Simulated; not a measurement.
An input:

Input:
```yaml
crystal:
  lattice:
    - [2.8510022187, 0.0, 0.0]
    - [0.0, 2.8510022187, 0.0]
    - [0.0, 0.0, 3.4811947485]
  atoms:
    - { symbol: Zn, position: [0.5, 0.5, 0.5] }
    - { symbol: Pt, position: [0.0, 0.0, 0.0] }
kpoints:
  mp_grid: { grid: [14, 14, 12] }
hamiltonian:
  xc: r2scan
  pseudopotentials: { kind: paw }
scf:
  occupations: { method: gaussian, width: 0.1 }
relax:
  f_tol: 0.01
  max_steps: 60
  cell: { stress_tol: 0.015 }
output: { eigenvalues: true }
```

Task: How many symmetry operations and irreducible k-points will the run report?

Result: 16 operations, 252 of 2352 k-points.

Task: With a cutoff of 500 eV, how many plane waves at Γ?

Result: 733.

It took around 90 core-seconds (rough) on shared server cores.

Space group P4/mmm (L1₀ or tetragonal B2). The first step of the workflow began from a Materials Project structure, measured or hypothetical; the Crystallography Open Database files this formula in space group No. 123, but the cells were not matched. Whether it is the stable phase at ambient conditions was not checked. Symmetry was held in the r²SCAN relaxation; whether a distortion lowers the energy is not shown. No spin polarisation was allowed. Scalar-relativistic: spin–orbit coupling is off unless named, which matters more the heavier the elements.

Potentials: the later of the program's two PAW sets.

The program is a plane-wave DFT code.
